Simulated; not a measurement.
SiO2:
```cif
data_O4Si2
_chemical_formula_sum 'Si2 O4'
_space_group_name_H-M_alt 'P 1'
_space_group_IT_number 1
_cell_length_a 2.62441
_cell_length_b 2.62441
_cell_length_c 11.65250
_cell_angle_alpha 90.000
_cell_angle_beta 90.000
_cell_angle_gamma 120.000
loop_
_space_group_symop_operation_xyz
  'x, y, z'
loop_
_atom_site_label
_atom_site_type_symbol
_atom_site_fract_x
_atom_site_fract_y
_atom_site_fract_z
_atom_site_occupancy
Si1 Si 0.33333 0.66667 0.25000 1
Si2 Si 0.66667 0.33333 0.75000 1
O1 O 0.33333 0.66667 0.65668 1
O2 O 0.66667 0.33333 0.15668 1
O3 O 0.66667 0.33333 0.34332 1
O4 O 0.33333 0.66667 0.84332 1
```

This is the PBE-relaxed structure.

Q: All from PBE in a plane-wave PAW code, unless another level is named. Give the formation energy from the elements (no fitted shifts).

A: -1.69 eV/atom.

Q: Give the weight of the conduction-edge state by species (Voronoi cells).

A: O 63 %, Si 37 %.

Q: And the weight of the valence-edge state by species (Voronoi cells)?

A: O 97 %, Si 3 %.

Space group P6_3/mmc. A made-up cell: these elements were put on the sites of a structure type; the Crystallography Open Database files this formula in space group No. 194, but the cells were not matched. It is not the phase usual at ambient conditions (space group No. 92, 152, 154). Symmetry was held in the PBE relaxation; its stability against distortions is not shown here. The volume moved by 58 % from the start of the relaxation. A crystal of weakly bound layers computed without a dispersion correction: the cell and the soft elastic constants depend strongly on that. The references are the lowest solids computed at this level, not always the standard phases (solids in place of the gases).

Potentials: the later of the program's two PAW sets.
